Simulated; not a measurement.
Relaxed candidate structures of MoSe2:

A. P4₂/mnm (No. 136), tP6, rutile type; a = 6.1436 Å, b = 6.1436 Å, c = 3.3018 Å, α = 90.00°, β = 90.00°, γ = 90.00°; Mo 2a (0.000, 0.000, 0.000); Se 4g (0.216, 0.216, 0.500); non-magnetic

B. P4/mmm (No. 123), tP3; a = 5.019 Å, b = 5.019 Å, c = 2.621 Å, α = 90.00°, β = 90.00°, γ = 90.00°; Mo 1c (0.500, 0.500, 0.000); Se 2f (0.000, 0.500, 0.000); non-magnetic

C. Pnma (No. 62), oP12; a = 11.814 Å, b = 3.302 Å, c = 5.780 Å, α = 90.00°, β = 90.00°, γ = 90.00°; Mo 4c (0.104, 0.750, 0.496); Se 4c (0.203, 0.250, 0.229); Se 4c (0.050, 0.250, 0.800); non-magnetic

D. P6₂22 (No. 180), hP9, AFLOW prototype AB2_hP9_180_d_j (C40, as in CrSi2); a = 4.746 Å, b = 4.746 Å, c = 7.760 Å, α = 90.00°, β = 90.00°, γ = 120.00°; Mo 3c (0.500, 0.000, 0.000); Se 6i (0.172, 0.344, 0.000); non-magnetic

E. P2₁/c (No. 14), mP12; a = 5.485 Å, b = 6.750 Å, c = 6.111 Å, α = γ = 90.00°, β = 100.51°; Mo 4e (0.263, 0.968, 0.109); Se 4e (0.084, 0.602, 0.226); Se 4e (0.446, 0.290, 0.018); non-magnetic

### Question
Order them by energy per atom (lowest first) at the level PBEsol (plane waves to 420 eV, PAW, scalar-relativistic).

### Answer
C (reference, the lowest among the structures calculated here), A (+0.20 eV/atom), E (+0.22 eV/atom), D (+0.69 eV/atom), B (+0.71 eV/atom)

1 run with a doubtful electronic state, a coarser numerical grid, an end not at rest or a source that can't be used is left out. 1 generated cell of layers, chains or molecules, poorly bound without dispersion, is left out. Each run could gain symmetry but not lose that of its start, so entries can be saddle points. Known forms of MoSe2 include space group No. 194. That form is not among the structures calculated here. All of these are generated cells (placed on structure types, drawn at random, substituted or restacked) that were not matched to a known phase here. Each structure is listed in the lowest spin state found for it. Energies are at zero temperature and pressure, without zero-point motion. Each cell has its own k-point mesh; energy differences are given only to the digits this allows. No spin polarisation in the result.
